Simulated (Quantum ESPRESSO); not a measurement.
## How field gradients follow strain in Ba2ZnWO6 (Fm-3m)

```yaml
crystal:
  lattice:
    - [0.00000, 4.13025, 4.13025]
    - [4.13025, 0.00000, 4.13025]
    - [4.13025, 4.13025, 0.00000]
  atoms:
    - { symbol: Ba, position: [0.75000, 0.75000, 0.75000] }
    - { symbol: Ba, position: [0.25000, 0.25000, 0.25000] }
    - { symbol: Zn, position: [0.50000, 0.50000, 0.50000] }
    - { symbol: W, position: [0.00000, 0.00000, 0.00000] }
    - { symbol: O, position: [0.76403, 0.23597, 0.76403] }
    - { symbol: O, position: [0.23597, 0.76403, 0.23597] }
    - { symbol: O, position: [0.76403, 0.23597, 0.23597] }
    - { symbol: O, position: [0.23597, 0.76403, 0.76403] }
    - { symbol: O, position: [0.76403, 0.76403, 0.23597] }
    - { symbol: O, position: [0.23597, 0.23597, 0.76403] }
```
The cell was made here from a computed Materials Project entry: atoms relaxed in the unchanged cell (PBE without dispersion, pw.x of a modified build of Quantum ESPRESSO, symmetry kept). The parent is Ba2ZnWO6 in Fm-3m; whether this form has been observed was not checked. Stability against distortions was not tested. The run has no spin polarisation.

The last row's change in full: strained by +2 % along the cube axis and by -1 % across it, atoms relaxed (PBE, pw.x of Quantum ESPRESSO); the other rows go along the same path.

Method: field gradients by the PAW reconstruction of the field gradient on a scalar-relativistic PBE ground state (Quantum ESPRESSO, JTH datasets), 22.5 Ha, k-mesh 5×5×5 through Γ. Values are those of the named site's first atom. Cores are frozen. Against all-electron runs on small test molecules, this scheme's |Vzz| missed by +4 % on Zn, −2 to +6 % on O. Ba, W had no test against all-electron runs. Spin–orbit coupling is left out, a limit on Ba, W. The structure is static (0 K, no zero-point motion).

Unchanged cell: Vzz Ba (a.u.) = 0.000, Vzz Zn (a.u.) = 0.000, Vzz W (a.u.) = 0.000, Vzz O1 (a.u.) = 0.351, Vzz O2 (a.u.) = 0.351.

How do these values move along the path (axial strain (%): -2, +2)?


| axial strain (%) | Vzz Ba (a.u.) | Vzz Zn (a.u.) | Vzz W (a.u.) | Vzz O1 (a.u.) | Vzz O2 (a.u.) |
|---|---|---|---|---|---|
| -2 | 0.040 | -0.320 | 0.052 | 0.324 | 0.398 |
| 0 | 0.000 | 0.000 | 0.000 | 0.351 | 0.351 |
| +2 | -0.016 | 0.311 | -0.023 | 0.370 | 0.307 |

As single numbers, gradients under 0.02 a.u. lie near what cutoff and mesh leave (some 0.003 a.u. in our sweeps); these rows share cutoff and mesh counts, so their differences are steadier.
